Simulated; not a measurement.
This input for fluorite-structured PaH2 was spoiled on purpose:

```yaml
crystal:
  lattice:
    - [0.0, 2.6898428305, 2.6898428305]
    - [2.6898428305, 0.0, 2.6898428305]
    - [2.6898428305, 2.6898428305, 0.0]
  atoms:
    - { symbol: Pa, position: [0.0, 0.0, 0.0], spin: 2.0 }
    - { symbol: H, position: [0.25, 0.25, 0.25] }
    - { symbol: H, position: [0.75, 0.75, 0.75] }
basis:
  ecutwfc: 420
  ecutrho_ratio: 4
kpoints:
  mp_grid: { grid: [10, 10, 10] }
hamiltonian:
  xc: pbe
  hubbard: { sites: [{ species: Pa, l: f, u_eff: 3.0 }] }
scf:
  occupations: { method: gaussian, width: 0.05 }
  NELM: 0.3
  max_iter: 80
output:
  forces: true
  stress: true
magnetization:
  spin_polarized: true
```

Launched as:
```sh
dft run input.yaml --threads 2 --pin off --max-ram 3072MiB --backend cpu --events-out ev --progress --plain --runs-dir out
```

What is wrong with it?

A keyword of another program. Against the sound input: scf.NELM: 0.3 (the cap on iterations is only a precaution).

What the program printed:

```
Error: YAML parse error: error: line 20 column 3: unknown field `NELM`, expected one of max_iter, algorithm, n_extra_bands, self_checks, convergence, lower_state_search, omitted_lower_state_checks, lower_solution_reach, mixing, occupations, eigensolver, initial_density, exx
  --> <input>:20:3
   |
```

The input was refused before any iteration. It ran for 0.02 s on 2 threads of Arm Neoverse V1 (shared host), peak memory 0.022 GiB. The run before the change (PBE+U (U_eff = 3 eV on Pa 5f), 420 eV, 10×10×10 mesh) gave:

```tsv
run	P (GPa)	gap on the mesh (eV)	cell moment (μB)	largest force component (eV/Å)
sound	0.0	metal	1.18	0.000
```

The two runs also differ in their start: the sound one had the moments 0.89, 0.00, 0.00 μB typed, and went on from the state of an earlier run.

The structure was built from a prototype; whether the compound forms in it isn't claimed.

Of that run: With a Hubbard U or exact exchange the result depends on the state in which the open shell ends, and a lower one can't be excluded. The order of the orbitals lowers the symmetry, along an axis that is one of several equivalent ones. Outside insulating oxides and halides a U of this size tends to overlocalise the f electrons and swell the cell by several per cent or more; the magnetism that it makes in a metal isn't a prediction either.
